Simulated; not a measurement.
An input:

Input:
```yaml
crystal:
  lattice:
    - [5.1852941612, 0.0, 0.0]
    - [0.0, 3.6500486413, 0.0]
    - [-1.1959906381, 0.0, 9.1689714408]
  atoms:
    - { symbol: Zr, position: [0.2847518392, 0.75, 0.650822827] }
    - { symbol: Zr, position: [0.7152481608, 0.25, 0.349177173] }
    - { symbol: S, position: [0.8743500695, 0.75, 0.1776106597] }
    - { symbol: S, position: [0.1256499305, 0.25, 0.8223893403] }
    - { symbol: S, position: [0.2377648485, 0.25, 0.4472519094] }
    - { symbol: S, position: [0.7622351515, 0.75, 0.5527480906] }
    - { symbol: S, position: [0.5241832573, 0.25, 0.8217372372] }
    - { symbol: S, position: [0.4758167427, 0.75, 0.1782627628] }
kpoints:
  mp_grid: { grid: [6, 8, 3] }
  band_path:
    path:
      - [[0.0, 0.0, 0.0], [0.0, 0.5, 0.0], [0.0, 0.5, 0.5], [0.0, 0.0, 0.5], [0.0, 0.0, 0.0], [-0.5, 0.0, 0.5], [-0.5, 0.5, 0.5], [0.0, 0.5, 0.0], [-0.5, 0.5, 0.0], [-0.5, 0.0, 0.0], [0.0, 0.0, 0.0]]  # Γ-Z-D-B-Γ-A-E-Z-C_2-Y_2-Γ
      - [VBM, CBM]
    npoints: 11
hamiltonian:
  xc: r2scan
  pseudopotentials: { paw: { folder: ./paw }, kind: paw }
scf:
  n_extra_bands: 16
  convergence: { dr2_threshold: 0.0000000001 }
  occupations: { method: fixed }
checkpoint: { write: static.run }
output:
  forces: true
  stress: true
  eigenvalues: true
  cutoff_correction: 700 eV
  dos:
    e_range: [-15.0, 12.0]
    de: 0.05
    nscf_kmesh: { grid: [8, 12, 5] }
    projected: { site_lists: { cell: [S, Zr] } }
```

Task: How many symmetry operations and irreducible k-points will the run report?

Result: 4 operations, 50 of 144 k-points.

Task: With a cutoff of 500 eV, how many plane waves at Γ?

Result: 4437.

It took about 9 core-minutes (a rough figure) on shared server cores.

Space group P2_1/m. The workflow started from a Materials Project entry (that database holds measured and hypothetical structures alike); the Crystallography Open Database copy checked does not list it. Its standing as an ambient phase is unchecked. Symmetry was held in the r²SCAN relaxation; whether a distortion lowers the energy is not shown. The run is not spin-polarised. A crystal of weakly bound layers computed without a dispersion correction: the cell and the soft elastic constants depend strongly on that.

Potentials: the earlier of the program's two PAW sets. The files were generated under PBE; for other functionals the program regenerates the frozen cores, and for LDA and PBEsol the local potential too.

The program is a plane-wave DFT code.
